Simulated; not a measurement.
Crystals of one structure type (zinc blende) and one family of elements, relaxed and computed with DFT-r²SCAN with PAW potentials.

```
crystal  V (Å³/atom)  K_Hill (GPa)
-------  -----------  ------------
BN              5.87           391
GaN            11.38           196
BP             11.67           169
GaAs           22.73          72.5
InP            25.77          68.4
InAs           28.48          57.8
GaSb           28.83             ?
```

Problem. Fit a straight line to ln K against ln V and predict the withheld value.

Solution. Least squares on the 6 shown rows: ln K = -1.22 × ln V + (8.155), with a scatter of 5 %. For GaSb this gives 57.6. The run itself gave 53.4, a miss larger than the typical scatter. That doesn't single out GaSb, since GaN, one of the fitted rows, lies further off the line.

All cells were relaxed under the symmetry of their starts (and spin orders); stability against distortions was not tested throughout. Scalar-relativistic: spin–orbit coupling is off unless named, which matters more the heavier the elements.

Potentials: the earlier of the program's two PAW sets.
